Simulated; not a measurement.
**Deforming RaF2**

```
Ra F
1.0
     0.00000    3.18400    3.18400
     3.18400    0.00000    3.18400
     3.18400    3.18400    0.00000
Ra F
1 2
Direct
  0.00000 0.00000 0.00000
  0.25000 0.25000 0.25000
  0.75000 0.75000 0.75000
```

Atoms are numbered in the order listed.

Conventional cell: a = 6.368 Å, b = 6.368 Å, c = 6.368 Å, α = 90.00°, β = 90.00°, γ = 90.00°. Ra (atom 1) has 8 F at 2.76 Å as nearest neighbours. F (atom 2) has 4 Ra at 2.76 Å as nearest neighbours.

The cell is COD entry 1010655, as deposited and not checked against the literature; nothing was relaxed. It is an old determination, and later ones may differ.

No spin–orbit coupling, which matters for the heavy atoms here.

The calculation used DFT, PBE, all-electron LAPW, scalar-relativistic.

The runs use a Γ-centred 8×8×8 k mesh, Fermi–Dirac smearing of 0.03 eV, basis error target 0.5 meV/atom, no spin polarisation.

The unchanged cell is at 1.82 GPa, so energy changes include a term −P ΔV where the volume moves.

x, y and z are the Cartesian axes of the cell as listed; fractional coordinates follow a strain, and an engineering shear is twice the off-diagonal strain component.

(1) With this change (z strained by +1.5 % at fixed volume), what becomes of the energy and stress and gap?

(2) With this change (x and y strained by +1 %, z held), what becomes of the energy and stress and gap?

(3) With this change (atom 1 (Ra) moved by (0.0000, 0.0000, 0.0500) Å), what becomes of the energy and stress and forces and gap?

(4) What force constant does this one finite step give for Ra1 along its displacement (all its periodic images move with it)?

Answers

(1) Energy change under 1 meV/atom; stress change (xx, yy, zz, yz, xz, xy) 0.30, 0.30, -0.63, 0.00, 0.00, 0.00 GPa, compression positive; gap on the k mesh 6.07 → 6.06 eV.

(2) Energy change -3 meV/atom; stress change (xx, yy, zz, yz, xz, xy) -1.24, -1.24, -0.82, 0.00, 0.00, 0.00 GPa, compression positive; gap on the k mesh 6.07 → 5.99 eV.

(3) Energy change +1 meV/atom; stress change (xx, yy, zz, yz, xz, xy) 0.06, 0.06, 0.03, 0.00, 0.00, 0.00 GPa, compression positive; change of the force on Ra1 (0.000, 0.000, -0.168) eV/Å; gap on the k mesh 6.07 → 6.07 eV.

(4) k = −ΔF·u/|u|² = 3.36 eV/Å², so the force pulls the atom back.

Run times: 4 timed runs behind this (inputs of 3 atoms) took 28 to 49 s of wall time each, on one thread of Arm Neoverse V1 (where recorded). Launch command of the longest: `dft run input.yaml --threads 1 --pin off --max-ram 4096MiB --backend cpu --events-out ev --progress --plain --runs-dir out`. Some hosts were shared, and the program was a development build.
